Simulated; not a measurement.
TiPbO₃:
```
TiPbO3
1.0
    3.80770     0.00000     0.00000
    0.00000     3.80770     0.00000
    0.00000     0.00000     4.68585
Ti Pb O
1 1 3
Cartesian
  1.90385   1.90385   2.25308
  0.00000   0.00000   0.18389
  1.90385   1.90385   3.96861
  1.90385   0.00000   1.73141
  0.00000   1.90385   1.73141
```

Relaxed with HSE06. Special points in fractions of this cell's reciprocal vectors: Γ (0.000, 0.000, 0.000); X (0.000, 0.500, 0.000); M (0.500, 0.500, 0.000); Z (0.000, 0.000, 0.500); R (0.000, 0.500, 0.500); A (0.500, 0.500, 0.500).

**Question.** List the band energies nearest the valence-band maximum at these points for DFT-HSE06 with PAW potentials.

**Answer.** In eV from the valence-band maximum; about four levels below and three above (degenerate sets whole), none deeper than 8.9 eV; points with the same levels are listed once.

| k | below | above |
|---|---|---|
| Γ | -2.94 -2.81 -1.75 -1.75 | 3.21 5.18 5.18 |
| X | -3.16 -2.85 -2.85 0.00 | 3.96 4.62 4.79 |
| M | -3.49 -3.49 -3.15 -2.35 -0.88 | 4.07 4.33 4.65 4.65 |
| Z | -2.86 -1.79 -1.79 -1.44 | 3.21 3.71 5.46 5.46 |
| R | -3.10 -2.58 -1.93 -0.95 | 4.40 4.83 5.30 |
| A | -3.70 -1.74 -1.74 -0.89 | 4.26 4.26 5.20 |

Space group P4mm. Its axis ratio c/a = 1.23 departs by over 6 % from that of the usual cell of this phase: another minimum, or an error of the functional. Symmetry was held in the HSE06 relaxation; whether a distortion lowers the energy is not shown. The run is not spin-polarised. The hybrid was solved on a coarse mesh, the path and, where they were found, the r²SCAN edge points; its band edges are the extreme levels among these. Spin–orbit coupling is left out wherever it is not named.

Potentials: the later of the program's two PAW sets.
